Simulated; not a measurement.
Input file for the unnamed code:

Unnamed-code input:
```yaml
crystal:
  lattice:
    - [0.0, 3.1231412309, 3.1231412309]
    - [3.1231412309, 0.0, 3.1231412309]
    - [3.1231412309, 3.1231412309, 0.0]
  atoms:
    - { symbol: Ba, position: [0.0, 0.0, 0.0] }
    - { symbol: F, position: [0.25, 0.25, 0.25] }
    - { symbol: F, position: [0.75, 0.75, 0.75] }
kpoints:
  mp_grid: { grid: [8, 8, 8] }
  band_path:
    path:
      - [[0.0, 0.0, 0.0], [0.5, 0.0, 0.5], [0.625, 0.25, 0.625]]  # Γ-X-U
      - [[0.375, 0.375, 0.75], [0.0, 0.0, 0.0], [0.5, 0.5, 0.5], [0.5, 0.25, 0.75], [0.5, 0.0, 0.5]]  # K-Γ-L-W-X
      - [VBM, CBM]
    npoints: 18
basis: { xc_grid: 2 }
hamiltonian:
  xc: pbe
  pseudopotentials: { kind: paw }
scf:
  n_extra_bands: 8
  convergence: { dr2_threshold: 0.0000000001 }
  occupations: { method: fixed }
checkpoint: { write: static.run }
output:
  forces: true
  stress: true
  eigenvalues: true
  cutoff_correction: 700 eV
  dos:
    e_range: [-15.0, 12.0]
    de: 0.05
    nscf_kmesh: { grid: [12, 12, 12] }
    projected: { site_lists: { cell: [Ba, F] } }
```

Output (shortened):

```
Pseudopotentials: kind: paw
Pseudopotential: Ba, paw, valence charge 10
Pseudopotential: F, paw, valence charge 7
Functional definition: PBE
Crystal: 3 atoms, lattice volume = 60.926 Å³
Basis set: ecut = 420 eV, 1243 PW (Γ), exchange–correlation on 60×60×60 points (8 copies of the dense FFT grid, shifted against one another)
Bands: 20, of which v1, the nominal top of the filled ones, is band 12 counted from 1 (11 counted from 0)
Symmetry: 48 space group operations
Space group: Fm-3m (ITA 225), of the structure as read, at distance tolerance 3.9e-5 Å
k-points: 29 of 512
Initial wavefunctions: pseudopotential atomic-orbital guess
Eigensolver: davidson
Functional: x = pbe(κ = 0.804, μ = 0.2195149727645171), c = pbe(β = 0.06672455060314922)
SCF iter   1: F=—  HF=-7572.408943 eV  |F-HF|=—  |Δ(HF+E_count)|=         —  Δρ=8.56e-4  dr2=4.31e-4  ethr=1.77e-3  ⟨swp⟩=5.1  Hψ=2788  notcnv=0  defer=161
all-band conjugate gradients solve this SCF's bands
preconditioner: auto → none
SCF iter   2: F=—  HF=-7572.409551 eV  |F-HF|=—  |Δ(HF+E_count)|=   6.08e-4  Δρ=1.34e-3  dr2=7.40e-4  ethr=1.80e-6  ⟨swp⟩=2.7  Hψ=1256  notcnv=0  defer=170
SCF iter   3: F=—  HF=-7572.409414 eV  |F-HF|=—  |Δ(HF+E_count)|=   1.36e-4  Δρ=3.62e-4  dr2=5.87e-5  ethr=1.80e-6  ⟨swp⟩=2.1  Hψ=706  notcnv=0  defer=166
SCF iter   4: F=—  HF=-7572.409592 eV  |F-HF|=—  |Δ(HF+E_count)|=   1.78e-4  Δρ=1.96e-4  dr2=2.05e-5  ethr=2.45e-7  ⟨swp⟩=2.5  Hψ=851  notcnv=0  defer=168
SCF iter   5: F=—  HF=-7572.409589 eV  |F-HF|=—  |Δ(HF+E_count)|=   3.56e-6  Δρ=8.33e-5  dr2=3.56e-6  ethr=8.55e-8  ⟨swp⟩=2.4  Hψ=649  notcnv=0  defer=155
SCF iter   6: F=—  HF=-7572.409590 eV  |F-HF|=—  |Δ(HF+E_count)|=   1.24e-6  Δρ=3.59e-5  dr2=6.97e-7  ethr=1.48e-8  ⟨swp⟩=2.0  Hψ=601  notcnv=0  defer=152
SCF iter   7: F=—  HF=-7572.409589 eV  |F-HF|=—  |Δ(HF+E_count)|=   1.32e-6  Δρ=9.76e-6  dr2=5.27e-8  ethr=2.91e-9  ⟨swp⟩=2.0  Hψ=639  notcnv=0  defer=148
SCF iter   8: F=—  HF=-7572.409589 eV  |F-HF|=—  |Δ(HF+E_count)|=   1.48e-8  Δρ=1.95e-6  dr2=2.07e-9  ethr=2.20e-10  ⟨swp⟩=2.0  Hψ=640  notcnv=0  defer=148
SCF iter   9: F=-7572.409589 eV  HF=-7572.409589 eV  |F-HF|=7.09e-11  |Δ(HF+E_count)|=  5.97e-10  Δρ=3.93e-7  dr2=7.79e-11  ethr=1.00e-12  ⟨swp⟩=12.1  Hψ=5199  notcnv=0
SCF 1 converged in 9 iterations: F = -7572.409589 eV  dr2 = 7.79e-11
NSCF: frozen V_eff on 16 k-points
NSCF: frozen V_eff on 16 k-points
NSCF: frozen V_eff on 16 k-points
NSCF: frozen V_eff on 9 k-points
NSCF: frozen V_eff on 2 k-points
NSCF: frozen V_eff on 8 k-points
NSCF: frozen V_eff on 7 k-points
NSCF: frozen V_eff on 11 k-points
NSCF: frozen V_eff on 6 k-points
NSCF: frozen V_eff on 6 k-points
NSCF: frozen V_eff on 129 k-points
NSCF: frozen V_eff on 72 k-points
SCF converged after 9 iterations
Free energy (F): -7572.409589 eV
Harris-Foulkes:  -7572.409589 eV  (|F-HF|=7.09e-11)
Internal energy: -7572.409589 eV  (E = F + TS)
E sigma→0 (E₀):  -7572.409589 eV
Estimated correction to a cutoff of 700 eV: -0.010639 eV
Fermi energy:    2.926641 eV
--- Per-component energies (eV) ---
  E_band       = -106.672371
  E_kinetic    = 583.076780
  E_local      = -1565.658162  (includes V_loc(G=0)·N_el)
  E_nonlocal   = 203.429202
  E_hartree    = 591.451125
  E_xc         = -329.905420
  E_vxc        = -342.930905  (∫ρ·V_xc dr)
  E_paw        = -5626.505166  (= ΣΔE_a)
  E_vpaw       = -167.495286  (= ΣTr[D̂ρ^β])
  E_aug_tail   = 0.004121  (compensation charges beyond the density's cutoff)
  E_ewald      = -1428.302069
  E_smearing   =  0.000000  (= −TS)
  E_closure    = 0.000000  (closes the sum)
  Σ components = -7572.409589   (vs F -7572.409589, Δ=0.00e0)
  [band-id]    e_kinetic+e_local+e_nonlocal+2·e_hartree+e_vxc+e_vpaw+e_augmentation_tail = -106.672001   (vs E_band -106.672371, Δ=3.70e-4)
--- Forces (eV/Å), atoms counted from 1 ---
  atom   1  Ba     0.00000000     0.00000000     0.00000000
  atom   2  F      0.00000000     0.00000000     0.00000000
  atom   3  F      0.00000000     0.00000000     0.00000000
  max |Σ_I F_I| component: 9.25e-18 eV/Å
--- Stress (GPa, compression-positive) ---
        0.004703       0.000000       0.000000
        0.000000       0.004703       0.000000
        0.000000       0.000000       0.004703
  P = ⅓ Tr σ = 0.0047 GPa (0.047 kbar)
  The stress holds the Pulay correction. Without it, at fixed plane waves, as pw.x and ABINIT print it: P = -0.3792 GPa
  The stress includes an estimate of the error left by incomplete SCF convergence (largest component -0.0002 GPa).
--- Band table (eV; the first three rows and the last of 29) ---
  k-point 0: bands = ["-20.1143", "-15.9697", "-15.9330", "-4.9806", "-4.9806", "-4.9806", "1.5175", "1.5175", "1.5175", "2.8428", "2.8428", "2.8428", "9.6574", "12.1113", "12.1113", "14.2060", "14.2060", "14.2060", "15.3758", "15.3758"]
  k-point 1: bands = ["-20.0880", "-15.9839", "-15.9654", "-5.0073", "-5.0030", "-5.0030", "1.5798", "1.5798", "1.6693", "2.7413", "2.8233", "2.8233", "10.0024", "12.0929", "12.0929", "14.0059", "14.2170", "14.2170", "15.2117", "15.4882"]
  k-point 2: bands = ["-20.0222", "-16.0601", "-16.0042", "-5.0658", "-5.0557", "-5.0557", "1.7246", "1.7246", "2.0360", "2.5327", "2.7827", "2.7827", "10.7961", "12.0721", "12.0721", "13.5625", "14.2617", "14.2617", "14.9202", "15.6703"]
  k-point 28: bands = ["-19.8568", "-16.1724", "-16.1724", "-5.3566", "-5.0900", "-5.0900", "1.7602", "2.3271", "2.5881", "2.5881", "2.6539", "2.7390", "10.4609", "12.6652", "12.7372", "12.7372", "14.7995", "15.2810", "15.2810", "15.7201"]
  band table: 20 of 20 bands, residual norms ≤ 1.0e-3 eV
```

Cost: roughly 16 core-seconds on shared cores.

The cell was relaxed with PBE under the symmetry of its start. Scalar-relativistic: spin–orbit coupling is off unless named, which matters more the heavier the elements.

Potentials: the later of the program's two PAW sets.

The unnamed code is a plane-wave DFT program.
